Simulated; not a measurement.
SnO (wurtzite, P6_3mc) at seven volumes, DFT-PBE with PAW potentials, shape and atoms relaxed at each. One row is withheld.

```tsv
V (Å³/atom)	P (GPa)	gap on the k-mesh (eV)
18.776	6.33	0.98
19.395	3.83	1.08
20.014	1.74	1.19
20.633	0.00	1.29
21.252	?	?
21.871	-2.59	1.47
22.490	-3.53	1.55
```

Problem. Fit the shown pressures and predict the withheld one.

Solution. P = (3/2)B₀(x^(7/2) − x^(5/2))[1 + (3/4)(B′ − 4)(x − 1)] with x = (V₀/V)^(2/3). Least squares on the six rows gives V₀ = 20.638 Å³/atom, B₀ = 52.0 GPa, B′ = 5.40. At V = 21.252, x = 0.9806 and P = -1.41 GPa. The run itself gave -1.44 GPa.

Problem. Do the same for the gap.

Solution. A parabola in y = ln(V/V₀) gives E_g = 1.29 + (3.2)y + (-1)y² eV; at y = 0.0293 that is 1.38 eV. The run gave 1.38 eV.

A made-up cell: these elements were put on the sites of a structure type; neither database checked (COD, Materials Project) lists it. It is not the phase usual at ambient conditions (space group No. 129). The cell was relaxed with PBE under the symmetry of its start; whether a distortion lowers the energy is not shown. Scalar-relativistic: spin–orbit coupling is off unless named, which matters more the heavier the elements.

Potentials: the later of the program's two PAW sets.
